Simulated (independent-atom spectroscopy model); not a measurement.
## Microprobe k-ratios of RbNiF₃

Material: RbNiF₃, density 4.767 g/cm³ (from a DFT-relaxed cell). Simulated microprobe data: single-scattering Monte Carlo (8000 tracks, Dirac elastic cross sections, Joy-Luo stopping), k-ratios against notional pure-element standards, absorption on the way out, no fluorescence or Coster-Kronig feeding. H to Be give no line. Absorption of lines under 1 keV comes from tables that are poor there, so their k-ratios are uncertain by tens of per cent; lines near an edge of the matrix are ill-defined too.

Beam 15 keV at normal incidence, take-off angle 40°.

| line | mass share (%) | k-ratio | k / mass fraction | escaping fraction | mean depth (nm) |
| --- | --- | --- | --- | --- | --- |
| Rb Lα | 42.5 | 0.317 | 0.75 | 0.65 | 370 |
| Ni Kα | 29.2 | 0.290 | 0.99 | 0.99 | 240 |
| F Kα | 28.3 | 0.160 | 0.56 | 0.37 | 400 |

Run: 0.53 s of CPU time on 1 thread of Intel(R) Xeon(R) Processor @ 2.60GHz (shared host), peak memory 0.87 GiB. The time includes the standards where they had not yet been cached.
